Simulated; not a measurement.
Input:

Input:
```yaml
crystal:
  lattice:
    - [3.9195866937, 0.0, 0.0]
    - [0.0, 3.9195866937, 0.0]
    - [0.0, 0.0, 3.9195866937]
  atoms:
    - { symbol: Ti, position: [0.5, 0.5, 0.5] }
    - { symbol: Pb, position: [0.0, 0.0, 0.0] }
    - { symbol: O, position: [0.5, 0.0, 0.5] }
    - { symbol: O, position: [0.0, 0.5, 0.5] }
    - { symbol: O, position: [0.5, 0.5, 0.0] }
kpoints:
  mp_grid: { grid: [7, 7, 7] }
hamiltonian:
  xc: pbesol
  pseudopotentials: { paw: { folder: ./paw }, kind: paw }
scf:
  occupations: { method: fixed }
phonons:
  method: dfpt
  response_accuracy: low
  eigenvectors: true
  rigid_motions: translations
  dielectric: true
```

Output (shortened):

```
Pseudopotential: Ti, paw, valence charge 12
Pseudopotential: Pb, paw, valence charge 14
Pseudopotential: O, paw, valence charge 6
Functional definition: PBEsol
Crystal: 5 atoms, lattice volume = 60.217 Å³
Basis set: ecut = 420 eV, 1189 PW (Γ), exchange–correlation on 54×54×54 points (8 copies of the dense FFT grid, shifted against one another)
Bands: 27, of which v1, the nominal top of the filled ones, is band 22 counted from 1 (21 counted from 0)
Symmetry: 48 space group operations
k-points: 100 of 343 (irreducible under 2 space group operations, time reversal used)
SCF iter   1: F=—  HF=-15918.345734 eV  |F-HF|=—  |Δ(HF+E_count)|=         —  Δρ=4.88e-2  dr2=2.29e0  ethr=3.10e-3  ⟨swp⟩=4.0  Hψ=8954  notcnv=0  defer=177
preconditioner: auto → Resta (q_TF=auto, 2.589 Å⁻¹)
SCF iter   2: F=—  HF=-15917.932674 eV  |F-HF|=—  |Δ(HF+E_count)|=   4.13e-1  Δρ=2.91e-2  dr2=7.02e-1  ethr=3.10e-3  ⟨swp⟩=2.2  Hψ=4260  notcnv=0  defer=187
SCF iter   3: F=—  HF=-15917.760523 eV  |F-HF|=—  |Δ(HF+E_count)|=   1.72e-1  Δρ=1.08e-2  dr2=8.80e-2  ethr=1.59e-3  ⟨swp⟩=2.0  Hψ=4524  notcnv=0  defer=182
SCF iter   4: F=—  HF=-15917.751077 eV  |F-HF|=—  |Δ(HF+E_count)|=   9.45e-3  Δρ=8.94e-3  dr2=4.79e-2  ethr=2.00e-4  ⟨swp⟩=2.9  Hψ=5041  notcnv=0  defer=241
SCF iter   5: F=—  HF=-15917.741992 eV  |F-HF|=—  |Δ(HF+E_count)|=   9.08e-3  Δρ=1.52e-3  dr2=9.97e-4  ethr=1.09e-4  ⟨swp⟩=2.0  Hψ=3837  notcnv=0  defer=255
SCF iter   6: F=—  HF=-15917.742374 eV  |F-HF|=—  |Δ(HF+E_count)|=   3.81e-4  Δρ=2.76e-4  dr2=5.62e-5  ethr=2.27e-6  ⟨swp⟩=2.1  Hψ=4346  notcnv=0  defer=287
SCF iter   7: F=—  HF=-15917.742381 eV  |F-HF|=—  |Δ(HF+E_count)|=   7.06e-6  Δρ=5.88e-5  dr2=1.40e-6  ethr=1.28e-7  ⟨swp⟩=2.1  Hψ=3739  notcnv=0  defer=184
SCF iter   8: F=—  HF=-15917.742380 eV  |F-HF|=—  |Δ(HF+E_count)|=   7.49e-7  Δρ=1.71e-5  dr2=2.03e-7  ethr=3.19e-9  ⟨swp⟩=2.1  Hψ=4067  notcnv=0  defer=134
SCF iter  11: F=-15917.742380 eV  HF=-15917.742380 eV  |F-HF|=0.00e0  |Δ(HF+E_count)|=  1.64e-11  Δρ=9.72e-8  dr2=6.13e-12  ethr=1.00e-12  ⟨swp⟩=12.2  Hψ=15840  notcnv=0
SCF 1 converged in 11 iterations: F = -15917.742380 eV  dr2 = 6.13e-12
NSCF: frozen V_eff on 7 k-points
DFPT response loops at Γ: preconditioner auto → none (the input reference at scf.mixing.eps_inf says where Resta's filter doesn't serve); β = 0.50 …
── the response to a field inside a basis, on 8×8×8 k-points: an SCF that follows is theirs, and a resumed run solves both again ──
Crystal: 5 atoms, lattice volume = 60.217 Å³
Bands: 23, of which v1, the nominal top of the filled ones, is band 22 counted from 1 (21 counted from 0)
k-points: 20 of 512
SCF iter   1: F=—  HF=-15917.727534 eV  |F-HF|=—  |Δ(HF+E_count)|=         —  Δρ=2.62e-4  dr2=9.89e-6  ethr=1.00e-1
preconditioner: auto → Resta (q_TF=auto, 2.589 Å⁻¹)
SCF iter   2: F=—  HF=-15917.727534 eV  |F-HF|=—  |Δ(HF+E_count)|=   2.88e-7  Δρ=1.18e-4  dr2=3.97e-6  ethr=2.25e-8
SCF iter   3: F=—  HF=-15917.727534 eV  |F-HF|=—  |Δ(HF+E_count)|=   3.65e-7  Δρ=6.24e-5  dr2=7.12e-7  ethr=9.03e-9
SCF iter   4: F=-15917.727535 eV  HF=-15917.727535 eV  |F-HF|=3.20e-9  |Δ(HF+E_count)|=   1.02e-7  Δρ=9.47e-6  dr2=3.57e-8  ethr=1.62e-9
SCF 1 converged in 4 iterations: F = -15917.727535 eV  dr2 = 3.57e-8
DFPT response loops at Γ: mixed as the last ones told, above
WARN: field response: ε∞ stands inside a basis, on 8×8×8 points …
SCF converged after 11 iterations
Free energy (F): -15917.742380 eV
Harris-Foulkes:  -15917.742380 eV  (|F-HF|=0.00e0)
Internal energy: -15917.742380 eV  (E = F + TS)
E sigma→0 (E₀):  -15917.742380 eV
Fermi energy:    10.849739 eV
--- Per-component energies (eV) ---
  E_band       = -144.716685
  E_kinetic    = 1074.576048
  E_local      = -2540.638017  (includes V_loc(G=0)·N_el)
  E_nonlocal   = 523.063274
  E_hartree    = 959.377561
  E_xc         = -535.018311
  E_vxc        = -559.498492  (∫ρ·V_xc dr)
  E_paw        = -11723.041479  (= ΣΔE_a)
  E_vpaw       = -560.976652  (= ΣTr[D̂ρ^β])
  E_aug_tail   = 0.002148  (compensation charges beyond the density's cutoff)
  E_ewald      = -3676.371021
  E_core_change = 0.307418  (= ΣΔE_core)
  E_smearing   =  0.000000  (= −TS)
  E_closure    = 0.000000  (closes the sum)
  Σ components = -15917.742380   (vs F -15917.742380, Δ=0.00e0)
  [band-id]    e_kinetic+e_local+e_nonlocal+2·e_hartree+e_vxc+e_vpaw+e_augmentation_tail = -144.716571   (vs E_band -144.716685, Δ=1.14e-4)
--- Band table (eV; the first three rows and the last of 100) ---
  k-point 0: bands = ["-45.5257", "-21.8995", "-21.8995", "-21.8995", "-7.0330", "-5.8833", "-5.8833", "-4.4602", "-4.4602", "-4.4602", "-4.3166", "-4.3166", "5.0816", "6.9949", "6.9949", "6.9949", "9.4276", "9.4276", "9.4276", "9.9985", "9.9985", "9.9985", …
  k-point 1: bands = ["-45.5255", "-21.9125", "-21.8990", "-21.8990", "-6.9339", "-5.8479", "-5.8438", "-4.4696", "-4.4696", "-4.4595", "-4.3582", "-4.3102", "4.6539", "7.0769", "7.0769", "7.2937", "9.2233", "9.2233", "9.3807", "9.6585", "9.9271", "9.9271", …
  k-point 2: bands = ["-45.5251", "-21.9414", "-21.8978", "-21.8978", "-6.7006", "-5.7600", "-5.7557", "-4.4904", "-4.4904", "-4.4597", "-4.4578", "-4.2972", "4.0466", "6.9991", "7.2981", "7.2981", "8.7128", "8.7128", "9.2786", "9.9304", "9.9399", "9.9399", …
  k-point 99: bands = ["-45.5238", "-21.9602", "-21.9601", "-21.9067", "-6.1857", "-5.5290", "-5.5045", "-4.5036", "-4.4452", "-4.4067", "-4.3709", "-4.1768", "3.2735", "6.2791", "6.4973", "6.8120", "6.9298", "8.2698", "8.9992", "9.2569", "9.3396", "10.5397", …
--- Phonons (Γ-DFPT): 4 representative perturbations + reference, on 100 of 343 k-points (Σ response iterations 12) ---
  ASR residual: 1.568e-4 → 0.000e0 eV/Å²; symmetrization residual: 8.832e-5 eV/Å²
  ASR residual per site (eV/Å²): 3.73e-6 5.27e-6 1.57e-4 1.57e-4 1.57e-4
  Γ frequencies (cm⁻¹): -154.66 -154.66 -154.66 0.00 0.00 0.00 105.51 105.51 105.51 227.55 227.55 227.55 484.58 484.58 484.58
  ε∞ (high-frequency dielectric tensor):
        8.591393     0.000000     0.000000
        0.000000     8.591393     0.000000
        0.000000     0.000000     8.591393
  ε⁰ (static dielectric tensor): not given — an optical mode at Γ is not stable, and the ionic part, a sum over the modes at Γ, is formed only where all of …
  softest optical mode at Γ: -154.66 cm⁻¹; the repairs (sum rule, projections) moved no ω² at Γ by more than (5.02 cm⁻¹)²
  Born effective charges Z* (e; rows j = field, columns β = displacement):
    site 0:
         7.21709    0.00000    0.00000
         0.00000    7.21709    0.00000
         0.00000    0.00000    7.21709
    site 1:
         3.89691    0.00000    0.00000
         0.00000    3.89691    0.00000
         0.00000    0.00000    3.89691
    site 2:
        -2.58815    0.00000    0.00000
         0.00000   -5.93770    0.00000
         0.00000    0.00000   -2.58815
    site 3:
        -5.93770    0.00000    0.00000
         0.00000   -2.58815    0.00000
         0.00000    0.00000   -2.58815
    site 4:
        -2.58815    0.00000    0.00000
         0.00000   -2.58815    0.00000
         0.00000    0.00000   -5.93770
  Z* charge neutrality: 3.012e-3 e pre-enforcement
  solved inside a basis spanned on kpoints, on 8×8×8 k-points, its susceptibility summed on 12×12×12: ε∞ is read to err by 2.8e-2, Z* by 3.5e-2 e (field_mesh …
  optical modes at Γ without the LO–TO term, one row a degenerate level:
      ω (cm⁻¹)  modes    IR ((D/Å)²/amu)
       -154.66      3           239.6798
        105.51      3            13.9110
        227.55      3             0.0000
        484.58      3            37.2715
  optical modes at Γ + LO–TO along q̂ = [1.0000, 0.0000, 0.0000]:
      ω (cm⁻¹)  modes    IR ((D/Å)²/amu)
       -154.66      2           159.7865
         94.64      1             0.0558
        105.51      2             9.2740
        227.55      3             0.0000
        413.89      1            10.9831
        484.58      2            24.8477
        664.43      1            85.9153
  optical modes at Γ + LO–TO along q̂ = [0.0000, 1.0000, 0.0000]:
      ω (cm⁻¹)  modes    IR ((D/Å)²/amu)
       -154.66      2           159.7865
         94.64      1             0.0558
        105.51      2             9.2740
        227.55      3             0.0000
        413.89      1            10.9831
        484.58      2            24.8477
        664.43      1            85.9153
  optical modes at Γ + LO–TO along q̂ = [0.0000, 0.0000, 1.0000]:
      ω (cm⁻¹)  modes    IR ((D/Å)²/amu)
       -154.66      2           159.7865
         94.64      1             0.0558
        105.51      2             9.2740
        227.55      3             0.0000
        413.89      1            10.9831
        484.58      2            24.8477
        664.43      1            85.9153
```

Cost: very roughly 2.1 core-minutes on shared cores.

Space group Pm-3m (cubic perovskite). This is a known high-temperature phase of the composition, computed here at zero pressure and temperature. The cell was relaxed with PBEsol under the symmetry of its start. At this level the phase is dynamically unstable (imaginary phonons). The run is not spin-polarised. Spin–orbit coupling is left out wherever it is not named.

Potentials: the earlier of the program's two PAW sets. The files were generated under PBE; for other functionals the program regenerates the frozen cores, and for LDA and PBEsol the local potential too.

The program is a plane-wave DFT code.
